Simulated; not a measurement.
MgF2 (rutile, space group No. 136) at seven volumes, DFT-PBE with PAW potentials, shape and atoms relaxed at each. One row is withheld.

```
V (Å³/atom)  P (GPa)  gap on the k-mesh (eV)
-----------  -------  ----------------------
10.353         10.64                    7.48
10.694          6.50                    7.25
11.035             ?                       ?
11.377          0.02                    6.84
11.718         -2.50                    6.65
12.059         -4.60                    6.48
12.401         -6.35                    6.31
```

Task: Fit the shown pressures and predict the withheld one.

Result: P = (3/2)B₀(x^(7/2) − x^(5/2))[1 + (3/4)(B′ − 4)(x − 1)] with x = (V₀/V)^(2/3). Least squares on the six rows gives V₀ = 11.378 Å³/atom, B₀ = 90.4 GPa, B′ = 4.67. At V = 11.035, x = 1.0206 and P = 2.97 GPa. The run itself gave 2.99 GPa.

Task: Do the same for the gap.

Result: A parabola in y = ln(V/V₀) gives E_g = 6.84 + (-6.4)y + (4)y² eV; at y = -0.0306 that is 7.04 eV. The run gave 7.04 eV.

Space group P4_2/mnm (rutile). Symmetry was held in the PBE relaxation.

Potentials: the later of the program's two PAW sets.
